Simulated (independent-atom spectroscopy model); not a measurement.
## X-ray reflectivity of LiF / SiC

Simulated: specular X-ray reflectivity by Parratt recursion with Névot-Croce roughness and Henke factors; no beam divergence or background; θ is the grazing angle of incidence, not 2θ. Photon energy 8047.8 eV; layers from the top.

```
layer  density (g/cm³)  thickness (nm)  roughness of its top (nm)
  LiF             2.25            13.4                       0.55
  SiC             3.21       substrate                       0.47
```

| θ (°) | log₁₀ R |
| --- | --- |
| 0.1 | 0.00 |
| 0.15 | 0.00 |
| 0.2 | -0.01 |
| 0.25 | -0.08 |
| 0.3 | -1.63 |
| 0.35 | -1.52 |
| 0.4 | -1.75 |
| 0.45 | -2.20 |
| 0.5 | -2.97 |
| 0.55 | -3.67 |
| 0.6 | -3.06 |
| 0.65 | -2.88 |
| 0.7 | -2.96 |
| 0.75 | -3.25 |
| 0.8 | -3.80 |
| 0.85 | -4.62 |
| 0.9 | -4.10 |
| 0.95 | -3.78 |
| 1 | -3.74 |
| 1.05 | -3.91 |
| 1.1 | -4.30 |
| 1.15 | -5.07 |
| 1.2 | -5.13 |
| 1.25 | -4.59 |
| 1.3 | -4.42 |
| 1.35 | -4.48 |
| 1.4 | -4.73 |
| 1.45 | -5.29 |
| 1.5 | -6.18 |
| 1.55 | -5.45 |
| 1.6 | -5.10 |
| 1.65 | -5.04 |
| 1.7 | -5.18 |
| 1.75 | -5.56 |
| 1.8 | -6.39 |
| 1.85 | -6.53 |
| 1.9 | -5.85 |
| 1.95 | -5.65 |
| 2 | -5.68 |
| 2.05 | -5.92 |
| 2.1 | -6.46 |
| 2.15 | -7.89 |
| 2.2 | -6.75 |
| 2.25 | -6.32 |
| 2.3 | -6.23 |
| 2.35 | -6.35 |
| 2.4 | -6.71 |
| 2.45 | -7.54 |
| 2.5 | -8.09 |
| 2.55 | -7.11 |
| 2.6 | -6.86 |
| 2.65 | -6.87 |
| 2.7 | -7.08 |
| 2.75 | -7.58 |

The reflectivity stays below one half from 0.3° on. Away from its ends the grid shows 8 minima deeper than 0.02 in log₁₀ R, and log₁₀ R is -7.6 at 2.75°.
